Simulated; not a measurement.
Input and command of a plane-wave DFT calculation:

```yaml
crystal:
  lattice:
    - [3.9999601274, 0.0, 0.0]
    - [0.0, 3.9999601274, 0.0]
    - [0.0, 0.0, 3.9999601274]
  atoms:
    - { symbol: Li, position: [0.5, 0.5, 0.5] }
    - { symbol: Ca, position: [0.0, 0.0, 0.0] }
basis:
  ecutwfc: 500
kpoints:
  mp_grid: { grid: [10, 10, 10] }
hamiltonian:
  xc: r2scan
scf:
  occupations: { method: gaussian, width: 0.1 }
output:
  forces: true
  stress: true
  eigenvalues: true
relax:
  adjacent_minimum: "off"
  f_tol: 0.01
  max_steps: 60
  cell: { stress_tol: 0.1 }
```

```bash
dft run input.yaml --threads 1 --pin off --max-ram 2560MiB --backend cpu --events-out ev --progress --plain --runs-dir out
```

Processor: Arm Neoverse V1, 1 thread, on a host shared with other jobs.

**Question.** How long does it run, and how much memory does it take?

**Answer.** About 12 s on 1 thread of Arm Neoverse V1, on a shared host, peak memory 0.46 GiB. It solves 11 bands at 56 k points (the mesh reduced by symmetry) with about 1647 plane waves (on the last cell), in 9 SCF iterations over 2 ionic steps.
